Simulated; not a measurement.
According to PBEsol (plane waves, PAW), In2Au in the fluorite or antifluorite type structure (Fm-3m) relaxes to a = 6.536 Å. Au has 8 nearest neighbours from 2.83 Å (cubic). Against the elements it lies at -0.25 eV/atom, with no fitted shifts.

Electronic character: metallic (no gap). Gap from PBEsol with spin–orbit coupling: none (metallic).

The bulk modulus is 69.5 GPa. The relaxed-ion elastic constants in GPa are C11 = 93.6, C12 = 56.7, C44 = 25.5. The elastic constants imply a Debye temperature near 174 K. The highest mode at Γ lies at 121 cm⁻¹.

The first step of the workflow began from a Materials Project structure, measured or hypothetical; the Crystallography Open Database files this formula in space group No. 225, but the cells were not matched. Its standing as an ambient phase is unchecked. Symmetry was held in the PBEsol relaxation; of distortions, only those at the zone centre were tested. As this level gives no gap, shear constants depend on the k-mesh and smearing (Fermi–Dirac, 0.1 eV here). As this level gives no gap, phonon frequencies hold no LO–TO term and depend on the k-mesh and smearing (Fermi–Dirac, 0.1 eV here). The references are the lowest solids computed at this level, not always the standard phases. Spin–orbit coupling is left out wherever it is not named.

Potentials: the later of the program's two PAW sets.
